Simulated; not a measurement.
Input:

Input:
```yaml
crystal:
  lattice:
    - [2.6927822808, 0.0, 0.0]
    - [-1.3463911404, 2.332017862, 0.0]
    - [0.0, 0.0, 4.3726389285]
  atoms:
    - { symbol: Be, position: [0.3333333333, 0.6666666667, 0.9998986402] }
    - { symbol: Be, position: [0.6666666667, 0.3333333333, 0.4998986402] }
    - { symbol: O, position: [0.3333333333, 0.6666666667, 0.3776013598] }
    - { symbol: O, position: [0.6666666667, 0.3333333333, 0.8776013598] }
kpoints:
  mp_grid: { grid: [12, 12, 6] }
hamiltonian:
  xc: pbesol
  pseudopotentials: { paw: { folder: ./paw }, kind: paw }
scf:
  occupations: { method: fixed }
phonons:
  method: dfpt
  response_accuracy: low
  eigenvectors: true
  rigid_motions: translations
  dielectric: true
```

Output (shortened):

```
Pseudopotential: Be, paw, valence charge 2
Pseudopotential: O, paw, valence charge 6
Functional definition: PBEsol
Crystal: 4 atoms, lattice volume = 27.458 Å³
Basis set: ecut = 420 eV, 549 PW (Γ), exchange–correlation on 36×36×60 points (8 copies of the dense FFT grid, shifted against one another)
Bands: 12, of which v1, the nominal top of the filled ones, is band 8 counted from 1 (7 counted from 0)
Symmetry: 12 space group operations
k-points: 242 of 864 (irreducible under 2 space group operations, time reversal used)
SCF iter   1: F=—  HF=-1309.417668 eV  |F-HF|=—  |Δ(HF+E_count)|=         —  Δρ=1.16e-1  dr2=3.35e0  ethr=3.10e-3  ⟨swp⟩=5.4  Hψ=16290  notcnv=0  defer=483
preconditioner: auto → none
SCF iter   2: F=—  HF=-1308.625681 eV  |F-HF|=—  |Δ(HF+E_count)|=   7.92e-1  Δρ=6.01e-2  dr2=4.45e-1  ethr=3.10e-3  ⟨swp⟩=2.0  Hψ=7721  notcnv=0  defer=47
SCF iter   3: F=—  HF=-1308.530584 eV  |F-HF|=—  |Δ(HF+E_count)|=   9.51e-2  Δρ=1.89e-2  dr2=6.05e-2  ethr=2.78e-3  ⟨swp⟩=2.1  Hψ=4945  notcnv=0  defer=469
SCF iter   4: F=—  HF=-1308.537154 eV  |F-HF|=—  |Δ(HF+E_count)|=   6.57e-3  Δρ=2.52e-3  dr2=1.25e-3  ethr=3.78e-4  ⟨swp⟩=2.0  Hψ=3540  notcnv=0  defer=484
SCF iter   5: F=—  HF=-1308.537579 eV  |F-HF|=—  |Δ(HF+E_count)|=   4.25e-4  Δρ=2.41e-4  dr2=9.29e-6  ethr=7.80e-6  ⟨swp⟩=3.0  Hψ=5279  notcnv=0  defer=484
SCF iter   6: F=—  HF=-1308.537586 eV  |F-HF|=—  |Δ(HF+E_count)|=   6.98e-6  Δρ=1.52e-5  dr2=3.48e-8  ethr=5.80e-8  ⟨swp⟩=2.0  Hψ=4846  notcnv=0  defer=24
SCF iter   7: F=—  HF=-1308.537586 eV  |F-HF|=—  |Δ(HF+E_count)|=   1.81e-7  Δρ=1.34e-6  dr2=2.88e-10  ethr=2.18e-10  ⟨swp⟩=2.4  Hψ=4485  notcnv=0  defer=2
SCF iter   8: F=-1308.537586 eV  HF=-1308.537586 eV  |F-HF|=1.36e-12  |Δ(HF+E_count)|=  1.05e-11  Δρ=1.13e-7  dr2=2.29e-12  ethr=1.00e-12  ⟨swp⟩=6.9  Hψ=16094  notcnv=0
SCF 1 converged in 8 iterations: F = -1308.537586 eV  dr2 = 2.29e-12
DFPT response loops at Γ: preconditioner auto → none (the input reference at scf.mixing.eps_inf says where Resta's filter doesn't serve); β = 0.50 …
SCF converged after 8 iterations
Free energy (F): -1308.537586 eV
Harris-Foulkes:  -1308.537586 eV  (|F-HF|=1.36e-12)
Internal energy: -1308.537586 eV  (E = F + TS)
E sigma→0 (E₀):  -1308.537586 eV
Fermi energy:    5.865227 eV
--- Per-component energies (eV) ---
  E_band       = -7.423482
  E_kinetic    = 385.591976
  E_local      = -667.664759  (includes V_loc(G=0)·N_el)
  E_nonlocal   = 114.005012
  E_hartree    = 238.727624
  E_xc         = -183.423537
  E_vxc        = -225.014450  (∫ρ·V_xc dr)
  E_paw        = -428.968977  (= ΣΔE_a)
  E_vpaw       = -91.798081  (= ΣTr[D̂ρ^β])
  E_aug_tail   = 0.001616  (compensation charges beyond the density's cutoff)
  E_ewald      = -766.896180
  E_core_change = 0.089638  (= ΣΔE_core)
  E_smearing   =  0.000000  (= −TS)
  E_closure    = 0.000000  (closes the sum)
  Σ components = -1308.537586   (vs F -1308.537586, Δ=0.00e0)
  [band-id]    e_kinetic+e_local+e_nonlocal+2·e_hartree+e_vxc+e_vpaw+e_augmentation_tail = -7.423438   (vs E_band -7.423482, Δ=4.39e-5)
--- Band table (eV; the first three rows and the last of 242) ---
  k-point 0: bands = ["-12.8200", "-10.9591", "-0.5019", "4.8410", "4.8410", "5.8297", "5.8297", "5.8652", "13.3773", "17.4004", "20.0862", "20.0862"]
  k-point 1: bands = ["-12.7229", "-11.1247", "-0.1115", "4.9036", "4.9036", "5.3242", "5.7597", "5.7597", "13.7523", "17.1694", "20.1512", "20.1512"]
  k-point 2: bands = ["-12.4431", "-11.5348", "0.9478", "4.0082", "5.0770", "5.0770", "5.5709", "5.5709", "14.6278", "16.5366", "20.3806", "20.3806"]
  k-point 241: bands = ["-10.7839", "-10.7839", "0.9573", "0.9573", "2.5439", "2.5439", "4.4664", "4.4664", "16.2668", "16.2668", "19.0849", "19.0849"]
--- Phonons (Γ-DFPT): 4 representative perturbations + reference, on 242 of 864 k-points (Σ response iterations 11) ---
  ASR residual: 8.512e-4 → 0.000e0 eV/Å²; symmetrization residual: 2.291e-4 eV/Å²
  ASR residual per site (eV/Å²): 8.51e-4 8.51e-4 4.10e-4 4.10e-4
  Γ frequencies (cm⁻¹): 0.00 0.00 0.00 323.96 323.96 690.57 693.60 693.60 705.02 730.63 730.63 871.44
  ε∞ (high-frequency dielectric tensor):
        3.106520     0.000000     0.000000
        0.000000     3.106520     0.000000
        0.000000     0.000000     3.173121
  ε⁰ (static dielectric tensor: ions relaxed, cell fixed):
        6.822870     0.000000     0.000000
        0.000000     6.822870     0.000000
        0.000000     0.000000     7.627306
  ε⁰ − ε∞ (ionic part):
        3.716350     0.000000     0.000000
        0.000000     3.716350     0.000000
        0.000000     0.000000     4.454185
  softest optical mode at Γ: 323.96 cm⁻¹; the repairs (sum rule, projections) moved no ω² at Γ by more than (10.42 cm⁻¹)²
  Born effective charges Z* (e; rows j = field, columns β = displacement):
    site 0:
         1.78632    0.00000    0.00000
         0.00000    1.78632    0.00000
         0.00000    0.00000    1.84841
    site 1:
         1.78632    0.00000    0.00000
         0.00000    1.78632    0.00000
         0.00000    0.00000    1.84841
    site 2:
        -1.78632    0.00000    0.00000
         0.00000   -1.78632    0.00000
         0.00000    0.00000   -1.84841
    site 3:
        -1.78632    0.00000    0.00000
         0.00000   -1.78632    0.00000
         0.00000    0.00000   -1.84841
  Z* charge neutrality: 1.430e-5 e pre-enforcement
  k-mesh period / interband length: 26.2 Å / 1.14 Å = 23.10 at k = (0.0000, 0.0000, 0.0000), direct gap 7.512 eV — 14 or more, which is no proof of convergence
  optical modes at Γ without the LO–TO term, one row a degenerate level:
      ω (cm⁻¹)  modes    IR ((D/Å)²/amu)
        323.96      2             0.0000
        690.57      1            27.3464
        693.60      2             0.0000
        705.02      1             0.0000
        730.63      2            51.0802
        871.44      1             0.0000
  optical modes at Γ + LO–TO along q̂ = [1.0000, 0.0000, 0.0000]:
      ω (cm⁻¹)  modes    IR ((D/Å)²/amu)
        323.96      2             0.0000
        690.57      1            27.3464
        693.60      2             0.0000
        705.02      1             0.0000
        730.63      1            25.5401
        871.44      1             0.0000
       1082.78      1            25.5401
  optical modes at Γ + LO–TO along q̂ = [0.0000, 1.0000, 0.0000]:
      ω (cm⁻¹)  modes    IR ((D/Å)²/amu)
        323.96      2             0.0000
        690.57      1            27.3464
        693.60      2             0.0000
        705.02      1             0.0000
        730.63      1            25.5401
        871.44      1             0.0000
       1082.78      1            25.5401
  optical modes at Γ + LO–TO along q̂ = [0.0000, 0.0000, 1.0000]:
      ω (cm⁻¹)  modes    IR ((D/Å)²/amu)
        323.96      2             0.0000
        693.60      2             0.0000
        705.02      1             0.0000
        730.63      2            51.0802
        871.44      1             0.0000
       1070.65      1            27.3464
```

Cost: around 29 core-seconds (rough) on shared cores.

Space group P6_3mc (wurtzite). The cell was relaxed with PBEsol under the symmetry of its start; phonons on a q-mesh show no instability.

Potentials: the earlier of the program's two PAW sets. The files were generated under PBE; for other functionals the program regenerates the frozen cores, and for LDA and PBEsol the local potential too.

The program is a plane-wave DFT code.
